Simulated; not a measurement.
## GaAs in Fm-3m

Space group Fm-3m (No. 225); a = b = c = 5.3292 Å, α = β = γ = 90.00°

```csv
atom,site,symmetry,x,y,z
As,4a,m-3m,0.0000,0.0000,0.0000
Ga,4b,m-3m,0.5000,0.5000,0.5000
```

The cell is strained by -2 % along [010]; perpendicular directions and fractional coordinates are kept.

Task: What space group results, and how do the sites split?

Result: Tetragonal, point group 4/mmm (order 16, from 48), Pearson symbol tI4. Geometry alone; nothing is said of energy. Sites in one of the equivalent settings:

Space group I4/mmm (No. 139); a = b = 3.7683 Å, c = 5.2226 Å, α = β = γ = 90.00°

```csv
atom,site,symmetry,x,y,z
As,2a,4/mmm,0.0000,0.0000,0.0000
Ga,2b,4/mmm,0.0000,0.0000,0.5000
```

Cell and atoms are relaxed ones (r2SCAN, not spin-polarised, no dispersion term). This is a model phase: the elements were set into a structure type, and it need not exist. By spglib and pymatgen, symprec 0.01 Å.
